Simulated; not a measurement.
A starting guess for Be2Sn:

```xyz
3
Lattice="0.0000 3.0408 3.0408 3.0408 0.0000 3.0408 3.0408 3.0408 0.0000" Properties=species:S:1:pos:R:3 pbc="T T T"
Sn     0.0000     0.0000     0.0000
Be     1.5204     1.5204     1.5204
Be     4.5613     4.5613     4.5613
```

Task: What pressure does r²SCAN in a plane-wave PAW code find here?

Result: -8.1 GPa.

Task: Cell and atoms are relaxed under the start's symmetry. What changes?

Result: The volume shrinks by 13.1 % and the energy changes by -70 meV/atom; space group Fm-3m. Structure at the end of this first relaxation, on a coarse k-mesh:
```xyz
3
Lattice="0.0000 2.9018 2.9018 2.9018 0.0000 2.9018 2.9018 2.9018 0.0000" Properties=species:S:1:pos:R:3 pbc="T T T"
Sn     0.0000     0.0000     0.0000
Be     1.4509     1.4509     1.4509
Be     4.3528     4.3528     4.3528
```

The cell is a constructed one: a structure type filled with these elements; neither database checked (COD, Materials Project) lists it. Whether it is the stable phase at ambient conditions was not checked. The cell was relaxed with r²SCAN under the symmetry of its start; whether a distortion lowers the energy is not shown. Scalar-relativistic: spin–orbit coupling is off unless named, which matters more the heavier the elements.

Potentials: the earlier of the program's two PAW sets. The files were generated under PBE; for other functionals the program regenerates the frozen cores, and for LDA and PBEsol the local potential too.
